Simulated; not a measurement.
K₂PdBr₄ in space group P4/mmm (No. 123; K on 2e, Pd on 1a, Br on 4j) is relaxed with DFT-HSE06 with PAW potentials. What lattice parameters of the conventional cell result?

a = 7.512 Å, c = 4.383 Å.

Give the free coordinates with the occupied sites.

In one choice of origin and axes:

| atom | site | symmetry | x | y | z |
|---|---|---|---|---|---|
| K | 2e | mmm. | 0.0000 | 0.5000 | 0.5000 |
| Pd | 1a | 4/mmm | 0.0000 | 0.0000 | 0.0000 |
| Br | 4j | m.2m | 0.2305 | 0.2305 | 0.0000 |

Is it a metal or does it have a gap at this level?

A gap of 2.66 eV.

The workflow started from a Materials Project entry (that database holds measured and hypothetical structures alike); the Crystallography Open Database files this formula in space group No. 123, but the cells were not matched. Whether it is the stable phase at ambient conditions was not checked. Symmetry was held in the HSE06 relaxation; its stability against distortions is not shown here. The run is not spin-polarised. The hybrid was solved on a coarse mesh, the path and, where they were found, the r²SCAN edge points; its band edges are the extreme levels among these. Spin–orbit coupling is left out wherever it is not named.

Potentials: the later of the program's two PAW sets.
